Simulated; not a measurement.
Data:

TePb₂S in space group P4/mmm (No. 123; Te on 1c, Pb on 1a, Pb on 1d, S on 1b), a = b = 4.447 Å, c = 6.290 Å, α = β = γ = 90.00°.

This is the r²SCAN-relaxed structure.

**Question.** All from the unnamed program at the r²SCAN level (PAW), unless another level is named. Predict the Bader charges.

**Answer.** Te -0.74, Pb +0.85 to +0.97, S -1.08 e.

The first step of the workflow began from a Materials Project structure, measured or hypothetical; the Crystallography Open Database copy checked does not list it. With Te and S taken as one species the cell has the higher symmetry Fm-3m, so it may be an ordered model of a mixed-site phase. Whether it is the stable phase at ambient conditions was not checked. The cell was relaxed with r²SCAN under the symmetry of its start. At this level the phase is dynamically unstable (imaginary phonons). Spin–orbit coupling is left out wherever it is not named.

Potentials: the later of the program's two PAW sets.
